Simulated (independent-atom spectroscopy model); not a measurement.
## X-ray reflectivity of GaN / In / NiO / Nb₂O₅ / SiC

Simulated: specular X-ray reflectivity by Parratt recursion with Névot-Croce roughness and Henke factors; no beam divergence or background; θ is the grazing angle of incidence, not 2θ. Photon energy 17479.3 eV; layers from the top.

```tsv
layer	density (g/cm³)	thickness (nm)	roughness of its top (nm)
GaN	5.81	1.62	0.54
In	6.26	11.3	0.54
NiO	6.25	7.54	0.21
Nb₂O₅	4.21	8.55	0.66
SiC	3.21	substrate	0.23
```

(θ (°), log₁₀ R): (0.070, -0.02), (0.090, -0.02), (0.110, -0.03), (0.130, -0.05), (0.150, -0.12), (0.170, -0.67), (0.190, -1.63), (0.210, -1.09), (0.230, -1.33), (0.250, -2.30), (0.270, -2.31), (0.290, -2.00), (0.310, -2.34), (0.330, -2.86), (0.350, -2.62), (0.370, -2.54), (0.390, -2.71), (0.410, -3.13), (0.430, -3.93), (0.450, -3.24), (0.470, -2.95), (0.490, -3.10), (0.510, -3.66), (0.530, -3.90), (0.550, -3.64), (0.570, -3.77), (0.590, -4.09), (0.610, -4.15), (0.630, -4.07), (0.650, -3.92), (0.670, -3.88), (0.690, -4.14), (0.710, -5.13), (0.730, -4.78), (0.750, -4.34), (0.770, -4.44), (0.790, -4.72), (0.810, -4.71), (0.830, -4.77), (0.850, -5.07), (0.870, -5.24), (0.890, -5.38), (0.910, -5.74), (0.930, -5.16), (0.950, -4.87), (0.970, -4.99), (0.990, -5.57), (1.010, -6.23), (1.030, -5.98), (1.050, -6.29), (1.070, -5.91), (1.090, -5.58), (1.110, -5.68), (1.130, -6.05), (1.150, -6.04), (1.170, -6.12), (1.190, -6.94), (1.210, -6.48), (1.230, -6.02), (1.250, -6.11)

The reflectivity stays below one half from 0.17° on. Away from its ends the grid shows 11 minima deeper than 0.02 in log₁₀ R, and log₁₀ R is -6.1 at 1.25°. Above the critical angle this step would barely resolve the fastest fringes.
